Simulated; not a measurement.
**antiAuCu3-structured Ac3Ru**

Computed with an electronic-structure code (plane waves, PAW, 600 eV cutoff): PBEsol, scalar-relativistic, no spin polarisation, Γ-centred 6×6×6 mesh, 0.05 eV Gaussian smearing; PAW files: the program's generated set soft_2.

```cif
data_structure
_symmetry_space_group_name_H-M 'Pm-3m'
_symmetry_Int_Tables_number 221
_cell_length_a 4.9793
_cell_length_b 4.9793
_cell_length_c 4.9793
_cell_angle_alpha 90.000
_cell_angle_beta 90.000
_cell_angle_gamma 90.000
_cell_volume 123.45
loop_
_atom_site_label
_atom_site_type_symbol
_atom_site_symmetry_multiplicity
_atom_site_Wyckoff_symbol
_atom_site_fract_x
_atom_site_fract_y
_atom_site_fract_z
_atom_site_occupancy
Ac1 Ac 3 c 0.00000 0.50000 0.50000 1
Ru1 Ru 1 a 0.00000 0.00000 0.00000 1
```

The structure was built from a prototype; whether the compound forms in it isn't claimed.

Which orbitals carry the states at the Fermi level, and how many states are there?

Within 0.1 eV of it: Ac 6d 53 %, Ru 4d 29 %, Ac 5f 8 % (shares among the projected shells; no valence p shell of Ac is among them; no valence p shell of Ru is among them). The density of states at the Fermi level is about 4.8 states/eV per cell, averaged over 0.3 eV.

Density of states (tetrahedra, averaged over 0.4 eV; states/eV per cell of 4 atoms; energy in eV from the Fermi level; projections on Löwdin-orthogonalised atomic orbitals, summed over sites):

| E | total | Ac 6d | Ru 4d | Ac 5f | Ac 7s | Ac 6p |
| --- | --- | --- | --- | --- | --- | --- |
| -4.45 | 0.0 | 0.0 | 0.0 | 0.0 | 0.0 | 0.0 |
| -4.05 | 0.2 | 0.0 | 0.0 | 0.0 | 0.1 | 0.0 |
| -3.65 | 0.3 | 0.0 | 0.0 | 0.0 | 0.2 | 0.0 |
| -3.25 | 0.7 | 0.3 | 0.0 | 0.0 | 0.2 | 0.0 |
| -2.85 | 1.7 | 0.8 | 0.1 | 0.1 | 0.4 | 0.1 |
| -2.45 | 3.4 | 1.6 | 0.6 | 0.1 | 0.5 | 0.1 |
| -2.05 | 6.9 | 3.2 | 2.3 | 0.3 | 0.7 | 0.1 |
| -1.65 | 8.6 | 3.0 | 4.3 | 0.4 | 0.5 | 0.2 |
| -1.25 | 6.7 | 1.8 | 4.1 | 0.4 | 0.1 | 0.2 |
| -0.85 | 6.8 | 1.4 | 4.6 | 0.4 | 0.1 | 0.2 |
| -0.45 | 4.1 | 2.0 | 1.3 | 0.4 | 0.2 | 0.1 |
| -0.05 | 4.8 | 2.5 | 1.4 | 0.4 | 0.3 | 0.1 |
| 0.35 | 7.0 | 4.2 | 1.6 | 0.7 | 0.2 | 0.2 |
| 0.75 | 5.4 | 3.3 | 0.9 | 0.7 | 0.2 | 0.2 |
| 1.15 | 5.6 | 3.4 | 0.7 | 1.0 | 0.2 | 0.2 |
| 1.55 | 5.1 | 3.1 | 0.4 | 1.1 | 0.2 | 0.2 |
| 1.95 | 4.2 | 2.4 | 0.3 | 1.1 | 0.2 | 0.2 |
| 2.35 | 3.5 | 1.7 | 0.2 | 1.2 | 0.1 | 0.1 |
| 2.75 | 4.6 | 2.1 | 0.2 | 1.9 | 0.2 | 0.1 |
| 3.15 | 6.3 | 2.0 | 0.2 | 3.6 | 0.2 | 0.1 |
| 3.55 | 6.4 | 1.5 | 0.2 | 4.2 | 0.2 | 0.1 |
| 3.95 | 8.0 | 1.4 | 0.2 | 6.0 | 0.2 | 0.1 |

The calculation's cell holds 79 valence electrons, an odd number. Without magnetic order each band takes two, so one stays part-filled and the crystal must be a metal. (Only strong correlation, outside this picture, could make a Mott insulator of it.)

For elements this heavy, spin–orbit coupling would shift levels and gaps; it isn't included here.

The PBEsol single point behind this (4 atoms in its input) took 52 s (wall time) on 4 threads (processor not recorded). The command was `dft run input.yaml --threads 4 --pin off --max-ram 4096MiB --backend cpu --events-out ev --progress --plain --runs-dir out`. The program was a development build.
